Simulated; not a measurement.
A run. Input:

Input:
```yaml
crystal:
  lattice:
    - [3.8416745445, 0.0, 0.0]
    - [-1.9208372723, 3.3269877486, 0.0]
    - [0.0, 0.0, 6.5248608111]
  atoms:
    - { symbol: Sn, position: [0.0, 0.0, 0.0] }
    - { symbol: Se, position: [0.6666666667, 0.3333333333, 0.758879405] }
    - { symbol: Se, position: [0.3333333333, 0.6666666667, 0.241120595] }
kpoints:
  mp_grid: { grid: [8, 8, 5] }
hamiltonian:
  xc: r2scan
  pseudopotentials: { kind: paw }
scf:
  occupations: { method: gaussian, width: 0.01 }
relax:
  f_tol: 0.01
  max_steps: 60
  cell: { stress_tol: 0.008 }
output: { eigenvalues: true }
```

Output (shortened):

```
Pseudopotential: Sn, paw, valence charge 14
Pseudopotential: Se, paw, valence charge 16
Functional definition: r2SCAN
Crystal: 3 atoms, lattice volume = 83.396 Å³
Basis set: ecut = 500 eV, 2057 PW (Γ), exchange–correlation on 120×120×192 points (64 copies of the dense FFT grid, shifted against one another)
Bands: 28, of which v1, the nominal top of the filled ones, is band 23 counted from 1 (22 counted from 0)
Symmetry: 12 space group operations
Space group: P-3m1 (ITA 164), of the structure as read, at distance tolerance 4.4e-5 Å
k-points: 40 of 320
SCF iter   1: F=—  HF=-16996.159973 eV  |F-HF|=—  |Δ(HF+E_count)|=         —  Δρ=6.33e-3  dr2=5.90e-2  dr2_τ=6.72e-3  ethr=1.77e-3  ⟨swp⟩=6.9  Hψ=5100  notcnv=0
preconditioner: auto → Resta (q_TF=auto, 2.471 Å⁻¹)
SCF iter   2: F=—  HF=-16996.171669 eV  |F-HF|=—  |Δ(HF+E_count)|=   1.17e-2  Δρ=2.81e-3  dr2=4.65e-3  dr2_τ=2.35e-4  ethr=1.28e-4  ⟨swp⟩=3.4  Hψ=2290  notcnv=0  defer=40
SCF iter   3: F=—  HF=-16996.172259 eV  |F-HF|=—  |Δ(HF+E_count)|=   5.90e-4  Δρ=1.13e-3  dr2=7.04e-4  dr2_τ=1.32e-5  ethr=1.01e-5  ⟨swp⟩=2.5  Hψ=1641  notcnv=0  defer=40
SCF iter   4: F=—  HF=-16996.172359 eV  |F-HF|=—  |Δ(HF+E_count)|=   1.00e-4  Δρ=1.94e-4  dr2=2.06e-5  dr2_τ=9.12e-7  ethr=1.53e-6  ⟨swp⟩=2.0  Hψ=1568  notcnv=0  defer=40
SCF iter   5: F=—  HF=-16996.172358 eV  |F-HF|=—  |Δ(HF+E_count)|=   1.13e-6  Δρ=6.66e-5  dr2=2.37e-6  dr2_τ=5.31e-8  ethr=4.48e-8  ⟨swp⟩=2.0  Hψ=2000  notcnv=0  defer=40
SCF iter   6: F=-16996.172360 eV  HF=-16996.172360 eV  |F-HF|=1.49e-8  |Δ(HF+E_count)|=   1.47e-6  Δρ=8.32e-6  dr2=9.04e-8  dr2_τ=1.11e-9  ethr=2.17e-10  ⟨swp⟩=8.9  Hψ=5506  notcnv=0
SCF 1 converged in 6 iterations: F = -16996.172360 eV  dr2 = 9.04e-8
relax step   1: F+E_penalty+E_count = -16996.17235974 eV  Δ(F+E_penalty+E_count) = +0.000e0 eV  max|allowed force component| = 1.224e-3 eV/Å  Δτ_max = 0.0000 Å  P = -0.008 GPa  Ω = 83.396 Å³  (6 SCF iters, dr2 threshold 1.00e-7 eV, accepted)
Crystal: 3 atoms, lattice volume = 83.338 Å³
iter 1 solved again at ethr=3.13e-8 eV; its pass at ethr=3.10e-3 eV (dr2=1.44e-5 eV) is discarded
SCF iter   1: F=—  HF=-16996.172346 eV  |F-HF|=—  |Δ(HF+E_count)|=         —  Δρ=8.47e-5  dr2=1.31e-5  dr2_τ=7.22e-6  ethr=3.13e-8  ⟨swp⟩=2.0  Hψ=5715  notcnv=0
preconditioner: auto → Resta (q_TF=auto, 2.471 Å⁻¹)
SCF iter   2: F=—  HF=-16996.172356 eV  |F-HF|=—  |Δ(HF+E_count)|=   1.03e-5  Δρ=4.45e-5  dr2=1.85e-6  dr2_τ=2.30e-8  ethr=2.85e-8  ⟨swp⟩=2.0  Hψ=1440  notcnv=0
SCF iter   3: F=—  HF=-16996.172354 eV  |F-HF|=—  |Δ(HF+E_count)|=   2.45e-6  Δρ=2.10e-5  dr2=4.31e-7  dr2_τ=5.91e-9  ethr=4.03e-9  ⟨swp⟩=2.2  Hψ=1453  notcnv=0
SCF iter   4: F=—  HF=-16996.172354 eV  |F-HF|=—  |Δ(HF+E_count)|=   3.93e-8  Δρ=3.61e-6  dr2=1.32e-8  dr2_τ=4.68e-10  ethr=9.38e-10  ⟨swp⟩=3.0  Hψ=2021  notcnv=0
SCF iter   5: F=—  HF=-16996.172354 eV  |F-HF|=—  |Δ(HF+E_count)|=   2.35e-9  Δρ=1.58e-6  dr2=2.11e-9  dr2_τ=5.11e-11  ethr=2.87e-11  ⟨swp⟩=2.0  Hψ=2040  notcnv=0
SCF iter   6: F=-16996.172354 eV  HF=-16996.172354 eV  |F-HF|=1.35e-10  |Δ(HF+E_count)|=  6.18e-10  Δρ=3.86e-7  dr2=1.38e-10  dr2_τ=2.38e-12  ethr=1.85e-12  ⟨swp⟩=4.9  Hψ=4088  notcnv=0
SCF 2 converged in 6 iterations: F = -16996.172354 eV  dr2 = 1.38e-10
relax step   2: F+E_penalty+E_count = -16996.17235357 eV  Δ(F+E_penalty+E_count) = +6.174e-6 eV  max|allowed force component| = 7.877e-3 eV/Å  Δτ_max = 0.0011 Å  P = -0.001 GPa  Ω = 83.338 Å³  energy of the carried Pulay correction = +1.996e-6 eV  (6 SCF …
Crystal: 3 atoms, lattice volume = 83.382 Å³
iter 1 solved again at ethr=2.07e-8 eV; its pass at ethr=3.10e-3 eV (dr2=9.51e-6 eV) is discarded
SCF iter   1: F=—  HF=-16996.172358 eV  |F-HF|=—  |Δ(HF+E_count)|=         —  Δρ=7.49e-5  dr2=8.90e-6  dr2_τ=6.24e-6  ethr=2.07e-8  ⟨swp⟩=2.0  Hψ=5530  notcnv=0
preconditioner: auto → Resta (q_TF=auto, 2.471 Å⁻¹)
SCF iter   2: F=—  HF=-16996.172363 eV  |F-HF|=—  |Δ(HF+E_count)|=   5.19e-6  Δρ=3.69e-5  dr2=1.09e-6  dr2_τ=1.55e-8  ethr=1.93e-8  ⟨swp⟩=2.0  Hψ=1445  notcnv=0
SCF iter   3: F=—  HF=-16996.172363 eV  |F-HF|=—  |Δ(HF+E_count)|=   3.78e-7  Δρ=1.70e-5  dr2=2.46e-7  dr2_τ=4.03e-9  ethr=2.36e-9  ⟨swp⟩=2.9  Hψ=1885  notcnv=0
SCF iter   4: F=—  HF=-16996.172363 eV  |F-HF|=—  |Δ(HF+E_count)|=   4.04e-8  Δρ=2.79e-6  dr2=8.51e-9  dr2_τ=2.65e-10  ethr=5.35e-10  ⟨swp⟩=2.5  Hψ=1630  notcnv=0
SCF iter   5: F=—  HF=-16996.172363 eV  |F-HF|=—  |Δ(HF+E_count)|=   2.15e-9  Δρ=1.15e-6  dr2=1.20e-9  dr2_τ=3.07e-11  ethr=1.85e-11  ⟨swp⟩=2.0  Hψ=2040  notcnv=0
SCF iter   6: F=—  HF=-16996.172363 eV  |F-HF|=—  |Δ(HF+E_count)|=  1.96e-10  Δρ=3.10e-7  dr2=8.24e-11  dr2_τ=1.34e-12  ethr=2.61e-12  ⟨swp⟩=2.0  Hψ=2040  notcnv=0
SCF iter   7: F=—  HF=-16996.172363 eV  |F-HF|=—  |Δ(HF+E_count)|=  9.46e-11  Δρ=7.53e-8  dr2=3.67e-12  dr2_τ=1.03e-13  ethr=1.79e-13 (applied; sched 1.00e-12)  ⟨swp⟩=3.0  Hψ=1840  notcnv=0
SCF iter   8: F=-16996.172363 eV  HF=-16996.172363 eV  |F-HF|=3.64e-12  |Δ(HF+E_count)|=  1.09e-11  Δρ=1.16e-8  dr2=1.53e-13  dr2_τ=1.87e-15  ethr=1.00e-12  ⟨swp⟩=5.0  Hψ=4308  notcnv=0
SCF 3 converged in 8 iterations: F = -16996.172363 eV  dr2 = 1.53e-13
relax step   3: F+E_penalty+E_count = -16996.17236293 eV  Δ(F+E_penalty+E_count) = -3.187e-6 eV  max|allowed force component| = 3.715e-4 eV/Å  Δτ_max = 0.0000 Å  P = +0.005 GPa  Ω = 83.382 Å³  energy of the carried Pulay correction = +3.971e-7 eV  (8 SCF iters, accepted)
Crystal: 3 atoms, lattice volume = 83.395 Å³
iter 1 solved again at ethr=3.14e-10 eV; its pass at ethr=3.10e-3 eV (dr2=1.44e-7 eV) is discarded
SCF iter   1: F=—  HF=-16996.172362 eV  |F-HF|=—  |Δ(HF+E_count)|=         —  Δρ=1.24e-5  dr2=1.36e-7  dr2_τ=2.81e-7  ethr=3.14e-10  ⟨swp⟩=3.0  Hψ=5749  notcnv=0
preconditioner: auto → Resta (q_TF=auto, 2.471 Å⁻¹)
SCF iter   2: F=—  HF=-16996.172363 eV  |F-HF|=—  |Δ(HF+E_count)|=   5.79e-7  Δρ=7.27e-6  dr2=3.22e-8  dr2_τ=6.03e-10  ethr=2.95e-10  ⟨swp⟩=2.3  Hψ=1704  notcnv=0
SCF iter   3: F=—  HF=-16996.172363 eV  |F-HF|=—  |Δ(HF+E_count)|=   5.36e-9  Δρ=3.68e-6  dr2=6.18e-9  dr2_τ=2.51e-10  ethr=6.99e-11  ⟨swp⟩=2.0  Hψ=1259  notcnv=0
SCF iter   4: F=—  HF=-16996.172363 eV  |F-HF|=—  |Δ(HF+E_count)|=   3.82e-9  Δρ=4.84e-7  dr2=1.87e-10  dr2_τ=7.17e-12  ethr=1.34e-11  ⟨swp⟩=2.3  Hψ=1914  notcnv=0
SCF iter   5: F=-16996.172363 eV  HF=-16996.172363 eV  |F-HF|=3.64e-12  |Δ(HF+E_count)|=  1.16e-10  Δρ=2.23e-7  dr2=3.95e-11  dr2_τ=1.03e-12  ethr=1.00e-12  ⟨swp⟩=4.2  Hψ=4009  notcnv=0
SCF 4 converged in 5 iterations: F = -16996.172363 eV  dr2 = 3.95e-11
relax step   4: F+E_penalty+E_count = -16996.17236281 eV  Δ(F+E_penalty+E_count) = +1.199e-7 eV  max|allowed force component| = 2.903e-4 eV/Å  Δτ_max = 0.0002 Å  P = +0.002 GPa  Ω = 83.395 Å³  energy of the carried Pulay correction = -1.455e-7 eV  (5 SCF …
Crystal: 3 atoms, lattice volume = 83.395 Å³
iter 1 solved again at ethr=1.69e-7 eV; its pass at ethr=3.10e-3 eV (dr2=7.78e-5 eV) is discarded
SCF iter   1: F=—  HF=-16996.172364 eV  |F-HF|=—  |Δ(HF+E_count)|=         —  Δρ=9.80e-7  dr2=5.37e-10  dr2_τ=1.49e-10  ethr=1.69e-7  ⟨swp⟩=3.0  Hψ=7717  notcnv=0
preconditioner: auto → Resta (q_TF=auto, 2.471 Å⁻¹)
SCF iter   2: F=—  HF=-16996.172364 eV  |F-HF|=—  |Δ(HF+E_count)|=   2.20e-7  Δρ=5.39e-7  dr2=1.28e-10  dr2_τ=1.30e-10  ethr=1.17e-12  ⟨swp⟩=3.8  Hψ=3060  notcnv=0
SCF iter   3: F=—  HF=-16996.172364 eV  |F-HF|=—  |Δ(HF+E_count)|=  3.64e-12  Δρ=3.57e-7  dr2=6.10e-11  dr2_τ=1.33e-11  ethr=2.79e-13 (applied; sched 1.00e-12)  ⟨swp⟩=1.0  Hψ=1120  notcnv=0
SCF iter   4: F=—  HF=-16996.172364 eV  |F-HF|=—  |Δ(HF+E_count)|=    0.00e0  Δρ=7.03e-8  dr2=2.98e-12  dr2_τ=2.66e-13  ethr=1.33e-13 (applied; sched 1.00e-12)  ⟨swp⟩=2.0  Hψ=1362  notcnv=0
SCF iter   5: F=—  HF=-16996.172364 eV  |F-HF|=—  |Δ(HF+E_count)|=  3.64e-12  Δρ=3.97e-8  dr2=9.66e-13  dr2_τ=1.72e-13  ethr=1.00e-12  ⟨swp⟩=5.0  Hψ=4315  notcnv=0
SCF iter   6: F=-16996.172364 eV  HF=-16996.172364 eV  |F-HF|=7.28e-12  |Δ(HF+E_count)|=  3.64e-12  Δρ=6.86e-9  dr2=2.96e-14  dr2_τ=4.33e-15  ethr=1.00e-12  ⟨swp⟩=5.0  Hψ=3716  notcnv=0
SCF 5 converged in 6 iterations: F = -16996.172364 eV  dr2 = 2.96e-14
relax step   5: F+E_penalty+E_count = -16996.17236355 eV  Δ(F+E_penalty+E_count) = -7.362e-7 eV  max|allowed force component| = 2.931e-4 eV/Å  Δτ_max = 0.0000 Å  P = +0.002 GPa  Ω = 83.395 Å³  stress off target by 2.17e-3 GPa  SCF on the basis re-selected at …
basis re-selected at this cell: Δ(F+E_penalty+E_count) = -7.362e-7 eV, ΔP = +0.000 GPa vs the last step
the relaxation is at rest under the 12 symmetry operations that the run kept from its start: a minimum is not shown …
SCF converged after 6 iterations
Stability not checked: this state was not tested for a lower state beside it, because too few of the mixer's solves of this state at the end of the SCF gave a …
Free energy (F): -16996.172364 eV
Harris-Foulkes:  -16996.172364 eV  (|F-HF|=7.28e-12)
Internal energy: -16996.172364 eV  (E = F + TS)
E sigma→0 (E₀):  -16996.172364 eV
Fermi energy:    7.182252 eV
--- Per-component energies (eV) ---
  E_band       = -941.608661
  E_kinetic    = 424.043696
  E_local      = -6476.652082  (includes V_loc(G=0)·N_el)
  E_nonlocal   = -1221.986385
  E_hartree    = 3294.255379
  E_xc         = -569.289533
  E_vxc        = -313.409072  (∫ρ·V_xc dr)
  E_paw        = -8014.988224  (= ΣΔE_a)
  E_vpaw       = 41.123135  (= ΣTr[D̂ρ^β])
  E_aug_tail   = -0.000418  (compensation charges beyond the density's cutoff)
  E_vtau       = 16.761707  (kinetic-family band-sum trace: ∫τ·v_τ [+ j·A + Jᵃ·Aᵃ] dr)
  E_ewald      = -4428.760575
  E_core_change = -2.794221  (= ΣΔE_core)
  E_smearing   =  0.000000  (= −TS)
  E_closure    = 0.000000  (closes the sum)
  Σ components = -16996.172364   (vs F -16996.172364, Δ=0.00e0)
  [band-id]    e_kinetic+e_local+e_nonlocal+2·e_hartree+e_vxc+e_vpaw+e_augmentation_tail+e_vtau = -941.608662   (vs E_band -941.608661, Δ=-1.35e-6)
--- Forces (eV/Å), atoms counted from 1 ---
  atom   1  Sn     0.00000000     0.00000000     0.00000000
  atom   2  Se     0.00000000     0.00000000     0.00029307
  atom   3  Se     0.00000000     0.00000000    -0.00029307
  max |Σ_I F_I| component: 9.25e-18 eV/Å
--- Stress (GPa, compression-positive) ---
        0.001288       0.000000       0.000000
        0.000000       0.001288       0.000000
        0.000000       0.000000       0.002171
  P = ⅓ Tr σ = 0.0016 GPa (0.016 kbar)
--- Band table (eV; the first three rows and the last of 40) ---
  k-point 0: bands = ["-40.7569", "-40.7569", "-40.7568", "-40.7568", "-40.7274", "-40.7274", "-40.7270", "-40.7270", "-40.7146", "-40.7144", "-15.1860", "-15.1860", "-15.1438", "-15.1343", "-15.1343", "-7.4070", "-5.8428", "0.7798", "6.1388", "6.1388", …
  k-point 1: bands = ["-40.7569", "-40.7569", "-40.7568", "-40.7568", "-40.7274", "-40.7274", "-40.7270", "-40.7270", "-40.7146", "-40.7144", "-15.1860", "-15.1860", "-15.1438", "-15.1343", "-15.1343", "-7.3738", "-5.9097", "0.9720", "5.7797", "6.1171", …
  k-point 2: bands = ["-40.7569", "-40.7569", "-40.7568", "-40.7568", "-40.7273", "-40.7273", "-40.7270", "-40.7270", "-40.7146", "-40.7145", "-15.1860", "-15.1860", "-15.1438", "-15.1343", "-15.1343", "-7.3141", "-6.0221", "1.3349", "4.9953", "6.0880", …
  k-point 39: bands = ["-40.7566", "-40.7566", "-40.7564", "-40.7564", "-40.7275", "-40.7273", "-40.7273", "-40.7271", "-40.7142", "-40.7142", "-15.2168", "-15.1902", "-15.1415", "-15.1275", "-15.1132", "-5.5169", "-5.3272", "-0.5258", "2.5684", "2.9511", …
--- Relaxed structure (4 steps of the walk, 3 accepted, 1 SCFs on fresh bases) ---
  F+E_penalty+E_count = -16996.17236355 eV   max|allowed force component| = 2.931e-4 eV/Å   (the final SCF, on the basis selected at the relaxed cell)
  cell:  # Å, volume = 83.3945 Å³
    - [3.8409177453053833, 2.886195335987415e-11, 0.0]
    - [-1.9204588726776863, 3.326332341266479, 0.0]
    - [0.0, 0.0, 6.527349499100245]
  atoms:
    - { symbol: Sn, position: [0.0, 0.0, 0.0] }
    - { symbol: Se, position: [0.6666666666666666, 0.33333333333333337, 0.7589092364712541] }
    - { symbol: Se, position: [0.33333333333333337, 0.6666666666666669, 0.24109076352874592] }
```

Cost: around 50 core-seconds (rough) on shared cores.

Symmetry was held in the r²SCAN relaxation. A crystal of weakly bound layers computed without a dispersion correction: the cell and the soft elastic constants depend strongly on that. Scalar-relativistic: spin–orbit coupling is off unless named, which matters more the heavier the elements.

Potentials: the later of the program's two PAW sets.

The program is a plane-wave DFT code.
